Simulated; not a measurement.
BeSnP2 as one 4-atom ordering (P3m1) on the wurtzite lattice, relaxed with r2SCAN, was run under altered settings. All numbers are computed, without spin polarisation but where a row says otherwise.

```
Be Sn P
1.0
     3.81786    0.00000    0.00000
    -1.90893    3.30637    0.00000
     0.00000    0.00000    6.36641
Be Sn P
1 1 2
Direct
  0.33333 0.66667 0.97839
  0.66667 0.33333 0.52483
  0.33333 0.66667 0.33530
  0.66667 0.33333 0.91148
```

The base run's other keys:
```yaml
kpoints:
  mp_grid: { grid: [6, 6, 2] }
hamiltonian:
  xc: hse06
scf:
  occupations: { method: fixed }
  n_extra_bands: 5
```

It takes 16 iterations with 1581 plane waves at 420 eV and 14 k points, and leaves a mean stress of -0.69 GPa. The gap over this mesh is 1.426 eV. It ran on 4 threads of Arm Neoverse N1, on a shared host.

Outcomes, with energy and stress as changes against the base:

| setting | outcome | ΔF (meV/atom) | Δ mean stress (GPa) | gap on the mesh (eV) | iterations | wall time |
| --- | --- | --- | --- | --- | --- | --- |
| PBE hybrid, exx coeff 0.05, omega 0.2078 1/Å | converged | – | +1.5 | 0.805 | 13 | 27 s |
| PBE hybrid, exx coeff 0.4, omega 0.3 1/Å | converged | – | -0.7 | 1.651 | 20 | 38 s |
| PBE hybrid, exx coeff -0.2, omega 0.3 1/Å | refused | – | – | – | – | 0.02 s |
| scf.occupations: methfessel_paxton 0.001 | converged | 0.0 | 0.0 | 1.426 | 15 | 31 s |

A dash marks a value that wasn't obtained or can't be compared. Stress is positive in compression. The base took 30 s. The base's mesh is coarse for a hybrid, so its own values aren't converged.

- PBE hybrid, exx coeff 0.05, omega 0.2078 1/Å. That is 5 % exact exchange, screened with ω = 0.2078 1/Å, against HSE06's 25 % screened at 0.208 1/Å. The mean stress moves by +1.5 GPa and the gap on the mesh by -0.621 eV (to 0.805). Totals of different functionals aren't comparable.
- PBE hybrid, exx coeff 0.4, omega 0.3 1/Å. That is 40 % exact exchange, screened with ω = 0.3 1/Å, against HSE06's 25 % screened at 0.208 1/Å. The mean stress moves by -0.7 GPa and the gap on the mesh by +0.225 eV (to 1.651). Totals of different functionals aren't comparable.
- PBE hybrid, exx coeff -0.2, omega 0.3 1/Å. It is rejected at once. Error: invalid value for `hamiltonian.xc.exx.coeff`: must be finite and in (0, 1]; got -0.2

Within 1 meV an atom, 0.1 GPa and 0.005 eV of the base stay: scf.occupations: methfessel_paxton 0.001.

No spin-orbit coupling is included; it can move band edges with weight on the heavy atoms by tenths of an eV.

The stress of a hybrid is loosely converged in these runs.

The meshes of the hybrids are coarse, so their gaps aren't converged to the digits shown.
